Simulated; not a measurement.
With r²SCAN in a plane-wave PAW code, NbCuN₂ in the trigonal phase (R-3m; Nb on 3b, Cu on 3a, N on 6c) relaxes to a = 3.145 Å, c = 17.345 Å. Nb has 6 nearest neighbours from 2.10 Å (octahedral); Cu has 2 nearest neighbours from 1.83 Å (linear). Against the elements it lies at -0.57 eV/atom, with no fitted shifts.

It is gapped at this level: 0.45 eV (indirect). The valence maximum lies at T and the conduction minimum at L (3 equivalent valleys). Gap from r²SCAN with spin–orbit coupling: 0.41 eV. The electron mass is 0.15, 0.38, 1.1 mₑ (principal values). The magnetic state found is non-magnetic (starting moments vanished).

An equation-of-state fit gives a bulk modulus of 208 GPa. Bader charges are Nb +2.48, Cu +0.59, N -1.53 e.

The start of the workflow was typed in or built on a structure type; neither database checked (COD, Materials Project) lists it. Its standing as an ambient phase is unchecked. Symmetry was held in the r²SCAN relaxation; its stability against distortions is not shown here. The workflow began spin-polarised and lost its moments. The references are the lowest solids computed at this level, not always the standard phases (solids in place of the gases). Spin–orbit coupling is left out wherever it is not named.

Potentials: the earlier of the program's two PAW sets. The files were generated under PBE; for other functionals the program regenerates the frozen cores, and for LDA and PBEsol the local potential too.
